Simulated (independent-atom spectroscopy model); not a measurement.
Simulated for a thin foil from relativistic binary-encounter-Bethe cross sections with tabulated yields, Coster-Kronig feeding and branching; no absorption or detector response. Only a fixed set of main lines is modelled (Kα, Kβ; from Sc Lℓ, Lη, Lα, Lβ1-4,6,15, Lγ1-3; from Gd Mα and Mβ, which are rough), and Siegbahn partners within 80 eV are merged at their weighted mean. Lines under 0.5 % are left out. Conditions: 120 keV beam, spectrum up to 10 keV.

Q: Every element of the compound shows at least one peak. Which elements are present, and in what ratio?

```
energy (keV)  relative intensity
       0.957                 2.5
       0.984                 1.0
       1.098                48.5
       1.125                22.1
       1.193                 2.7
       2.634                 3.7
       2.806                 1.1
       2.984               100.0
       3.151                37.9
       3.223                 9.3
       3.256                0.71
       3.348                 9.1
       3.520                 3.5
       3.747                 1.7
       9.243                40.1
```

In this model the signal per atom, relative to the largest, is 0.969 for the peak at 1.098, 1.00 for the peak at 2.984.

A: GaAg₂. Assignments: 0.957 Ga Lℓ, 0.984 Ga Lη, 1.098 Ga Lα1,2, 1.125 Ga Lβ1, 1.193 Ga Lβ3,4, 2.634 Ag Lℓ, 2.806 Ag Lη, 2.984 Ag Lα1,2, 3.151 Ag Lβ1, 3.223 Ag Lβ3,4, 3.256 Ag Lβ6, 3.348 Ag Lβ2,15, 3.520 Ag Lγ1, 3.747 Ag Lγ2,3, 9.243 Ga Kα1,2. Intensity over signal per atom gives Ga 48.5/0.969 ≈ 50, Ag 100.0/1.00 ≈ 100, in the ratio 1 : 2.
